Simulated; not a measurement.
SiC:
```
CELL_PARAMETERS angstrom
      0.00000     2.02771     2.02771
      2.02771     0.00000     2.02771
      2.02771     2.02771     0.00000
ATOMIC_POSITIONS crystal
  Si 0.50000 0.50000 0.50000
  C  0.00000 0.00000 0.00000
```

Relaxed with PBE. Special points in fractions of this cell's reciprocal vectors: Γ (0.000, 0.000, 0.000); X (0.500, 0.000, 0.500); U (0.625, 0.250, 0.625); K (0.375, 0.375, 0.750); L (0.500, 0.500, 0.500); W (0.500, 0.250, 0.750).

List the band energies nearest the Fermi level at these points for plane-wave PAW PBE.

In eV from the Fermi level; about four levels below and three above (degenerate sets whole), none deeper than 8.9 eV; … stands for higher levels left out; points with the same levels are listed once.

```tsv
k	below	above
Γ	–	0.04 0.04 0.04
X	-4.24 -4.24 -0.92	2.59 …
U	-8.75 -8.33 -3.41	1.22 7.55 …
L	-0.99 -0.99	5.29 5.29 …
W	-7.83 -7.83 -7.06	4.65 7.93 …
```

Space group Fm-3m (rock salt). This is a known high-pressure phase of the composition, computed here at zero pressure and temperature. Symmetry was held in the PBE relaxation; whether a distortion lowers the energy is not shown. The volume moved by -25 % from the start of the relaxation. Its formation energy is positive at this level, so the cell may be metastable or incomplete.

Potentials: the later of the program's two PAW sets.
